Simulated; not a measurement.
CsNaTiO$_{3}$:
Space group Cmcm (No. 63); a = 5.885 Å, b = 10.901 Å, c = 5.543 Å, α = β = γ = 90.00°

| atom | site | symmetry | x | y | z |
|---|---|---|---|---|---|
| Cs | 4c | m2m | 0.0000 | 0.2680 | 0.2500 |
| Na | 4c | m2m | 0.0000 | 0.5742 | 0.2500 |
| Ti | 4c | m2m | 0.0000 | 0.0489 | 0.7500 |
| O | 4c | m2m | 0.0000 | 0.2083 | 0.7500 |
| O | 8e | 2.. | 0.2138 | 0.0000 | 0.0000 |
(The calculation used a cell of 12 atoms; values per cell refer to that cell.)

Relaxed at zero pressure with the unnamed program at the LDA level (PAW).

Problem. The volume is raised by 6 % and shape and atoms relax at that volume. What pressure results, and how do the axes share the change?

Solution. -3.1 GPa; a 1.3 %, b 4.0 %, c 0.6 %; the energy rises by 9 meV/atom.

Problem. The gap sampled on the k-mesh is 3.41 eV before. And after?

Solution. 3.42 eV.

Problem. Give the new structure.

Solution. 
Space group Cmcm (No. 63); a = 5.963 Å, b = 11.334 Å, c = 5.576 Å, α = 90.00°, β = 90.00°, γ = 90.00°

```csv
atom,site,symmetry,x,y,z
Cs,4c,m2m,0.0000,0.2659,0.2500
Na,4c,m2m,0.0000,0.5704,0.2500
Ti,4c,m2m,0.0000,0.0482,0.7500
O,4c,m2m,0.0000,0.2021,0.7500
O,8e,2..,0.2111,0.0000,0.0000
```

The phase is kept; no other phase was compared at this pressure.

The first step of the workflow began from a Materials Project structure, measured or hypothetical; the Crystallography Open Database copy checked does not list it. Whether it is the stable phase at ambient conditions was not checked. The cell was relaxed with LDA under the symmetry of its start; of distortions, only those at the zone centre were tested. The run is not spin-polarised. Scalar-relativistic: spin–orbit coupling is off unless named, which matters more the heavier the elements.

Potentials: the later of the program's two PAW sets.
